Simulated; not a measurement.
LaNiO3:
```
LaNiO3
1.0
    2.70393     1.56111     4.31647
   -2.70393     1.56111     4.31647
    0.00000    -3.12223     4.31647
La Ni O
2 2 6
Direct
  0.25000   0.25000   0.25000
  0.75000   0.75000   0.75000
  0.00000   0.00000   0.00000
  0.50000   0.50000   0.50000
  0.79792   0.25000   0.70208
  0.20208   0.75000   0.29792
  0.70208   0.79792   0.25000
  0.29792   0.20208   0.75000
  0.25000   0.70208   0.79792
  0.75000   0.29792   0.20208
```

Relaxed with PBEsol. Special points in fractions of this cell's reciprocal vectors: Γ (0.000, 0.000, 0.000); T (0.500, 0.500, 0.500); H2 (0.746, 0.254, 0.500); H0 (0.500, -0.254, 0.254); L (0.500, 0.000, 0.000); S0 (0.377, -0.377, 0.000); S2 (0.623, 0.000, 0.377); F (0.500, 0.000, 0.500).

Q: List the band energies nearest the Fermi level at these points for the unnamed program at the PBEsol with spin–orbit coupling level (PAW).

A: In eV from the Fermi level; about four levels below and three above (degenerate sets whole), none deeper than 8.9 eV; points with the same levels are listed once.

```csv
k,below,above
Γ,-0.14 -0.14 -0.14 -0.14,2.66 2.66 2.66 2.66
T,-0.80 -0.80 -0.80 -0.80,0.97 0.97 0.97 0.97 0.97 0.97 0.97 0.97
H2,-0.18 -0.18 -0.17 -0.17,1.74 1.74 1.74 1.74
L,-0.72 -0.72 -0.72 -0.72,1.01 1.01 1.01 1.01
S0,-0.18 -0.18 -0.10 -0.10,1.24 1.24 2.17 2.17
F,-0.43 -0.43 -0.02 -0.02,0.91 0.91 2.65 2.65
```

Space group R-3c. The workflow started from a Materials Project entry (that database holds measured and hypothetical structures alike); the Crystallography Open Database files this formula in space group No. 167, but the cells were not matched. Its standing as an ambient phase is unchecked. The cell was relaxed with PBEsol under the symmetry of its start; whether a distortion lowers the energy is not shown. The workflow began spin-polarised and lost its moments. No Hubbard U is applied. The compound may be a true metal, but semilocal functionals without U, or a wrong spin order, can also close a gap.

Potentials: the earlier of the program's two PAW sets. The files were generated under PBE; for other functionals the program regenerates the frozen cores, and for LDA and PBEsol the local potential too.
